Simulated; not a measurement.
**C: a jump of B**

Level of theory: DFT PBE, scalar-relativistic, plane waves, PAW. (420 eV cutoff, 4×4×3 k-mesh, Gaussian smearing of 0.10 eV, no spin polarisation)

Host crystal, relaxed:

```yaml
crystal:
  lattice:
    - [2.46653, 0.00000, 0.00000]
    - [-1.23327, 2.13608, 0.00000]
    - [0.00000, 0.00000, 8.46545]
  atoms:
    - { symbol: C, position: [0.00000, 0.00000, 0.25000] }
    - { symbol: C, position: [0.00000, 0.00000, 0.75000] }
    - { symbol: C, position: [0.33333, 0.66667, 0.25000] }
    - { symbol: C, position: [0.66667, 0.33333, 0.75000] }
```

In a supercell of 28 host sites, B trades places with a neighbouring C vacancy, moving 1.05 Å between the relaxed ends. Climbing-image nudged elastic band at fixed cell with images 0 (start) to 6 (end), the path measured over all atoms, converged to 0.05 eV/Å; the order of the saddle wasn't checked, and the small cell leaves errors of about a tenth of an eV.

Supercell rows in host cell vectors: 3 1 0; -2 -3 0; 0 0 -1. B was set at (0.000, 0.000, 0.250) of the host cell.

At the relaxed start B has 1 C at 1.53 Å, 1 C at 1.54 Å.

(1) How high is the barrier, and where does the atom pass?

Results:

(1) 0.30 eV at image 3, where B has 2 C at 1.81 Å, 1 C at 1.83 Å, 1 C at 1.84 Å, 2 C at 2.59 Å, 2 C at 2.61 Å.

Cost: 1 run of about 25 core-minutes, on Intel Xeon Platinum 8375C (Ice Lake) (shared hosts).